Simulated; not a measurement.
In r²SCAN in a plane-wave PAW code, YCuO2 in the trigonal phase (R-3m; Y on 3b, Cu on 3a, O on 6c) relaxes to a = 3.533 Å, c = 17.000 Å. Y has 6 nearest neighbours from 2.28 Å (octahedral); Cu has 2 nearest neighbours from 1.81 Å (linear). Its formation energy from the elements is -2.58 eV/atom, with no fitted shifts.

The Kohn–Sham gap is 2.92 eV (indirect). The screened hybrid HSE06 puts the gap at 3.91 eV. Gap from r²SCAN with spin–orbit coupling: 2.89 eV. The electron mass is 0.37, 1.0, 1.2 mₑ (principal values). The hole mass is 1.4, 5.9, 7.3 mₑ (principal values).

An equation-of-state fit gives a bulk modulus of 124 GPa. The relaxed-ion elastic constants in GPa are C11 = 192, C12 = 68.2, C13 = 93.4, C14 = -2.1, C33 = 288, C44 = 14.6. The elastic constants imply a Debye temperature near 365 K. Bader charges are Y +2.23, Cu +0.54, O -1.39 e.

The workflow started from a Materials Project entry (that database holds measured and hypothetical structures alike); the Crystallography Open Database copy checked does not list it. Whether it is the stable phase at ambient conditions was not checked. Symmetry was held in the r²SCAN relaxation; its stability against distortions is not shown here. The run is not spin-polarised. No Hubbard U is applied. The references are the lowest solids computed at this level, not always the standard phases (solids in place of the gases). Spin–orbit coupling is left out wherever it is not named.

Potentials: the later of the program's two PAW sets.
